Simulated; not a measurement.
Cs (fcc (Cu type)), relaxed and computed with several functionals (plane waves, PAW).

| functional | a (Å) |
|---|---|
| PBEsol | 7.570 |
| LDA | 7.294 |
| r²SCAN | (withheld) |

Problem. What belongs in the gaps?

Solution. 
- r²SCAN, a (Å): 7.912

Not the usual ambient phase: Cs, fcc (Cu type). All cells were relaxed under the symmetry of their starts (and spin orders); stability against distortions was not tested throughout. Scalar-relativistic: spin–orbit coupling is off unless named, which matters more the heavier the elements.

Potentials: the later of the program's two PAW sets.

The program is a plane-wave DFT code.
